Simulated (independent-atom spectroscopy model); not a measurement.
Calculated thin-foil intensities (RBEB ionisation, xraylib yields and rates) for an ideal detector. Only a fixed set of main lines is modelled (Kα, Kβ; from Sc Lℓ, Lη, Lα, Lβ1-4,6,15, Lγ1-3; from Gd Mα and Mβ, which are rough), and Siegbahn partners within 80 eV are merged at their weighted mean. Lines under 0.5 % are left out. Conditions: 300 keV beam, spectrum up to 20 keV.

Q: Every element of the compound shows at least one peak. Which elements are present, and in what ratio?

```
energy (keV)  relative intensity
       1.686                 1.6
       1.762                0.61
       1.922                41.7
       1.996                17.8
       2.068                 2.7
       2.377                 2.4
       2.519                0.71
       2.696                64.7
       2.834                23.5
       2.906                 5.5
       3.001                 4.3
       3.045                 3.7
       3.144                 1.6
       3.272                 1.2
       3.364                0.94
       3.443               100.0
       3.663                42.4
       3.734                17.7
       3.792                0.76
       3.905                11.8
       4.132                 5.1
       4.376                 3.5
      14.933                25.4
      16.734                 4.1
      17.013                0.56
```

In this model the signal per atom, relative to the largest, is 0.967 for the peak at 1.922, 1.00 for the peak at 2.696, 0.927 for the peak at 3.443.

A: Y₂Sn₅Rh₃. Assignments: 1.686 Y Lℓ, 1.762 Y Lη, 1.922 Y Lα1,2, 1.996 Y Lβ1, 2.068 Y Lβ3,4, 2.377 Rh Lℓ, 2.519 Rh Lη, 2.696 Rh Lα1,2, 2.834 Rh Lβ1, 2.906 Rh Lβ3,4, 3.001 Rh Lβ2,15, 3.045 Sn Lℓ, 3.144 Rh Lγ1, 3.272 Sn Lη, 3.364 Rh Lγ2,3, 3.443 Sn Lα1,2, 3.663 Sn Lβ1, 3.734 Sn Lβ3,4, 3.792 Sn Lβ6, 3.905 Sn Lβ2,15, 4.132 Sn Lγ1, 4.376 Sn Lγ2,3, 14.933 Y Kα1,2, 16.734 Y Kβ1,3, 17.013 Y Kβ2. Intensity over signal per atom gives Y 41.7/0.967 ≈ 43, Rh 64.7/1.00 ≈ 65, Sn 100.0/0.927 ≈ 110, in the ratio 2 : 3 : 5.
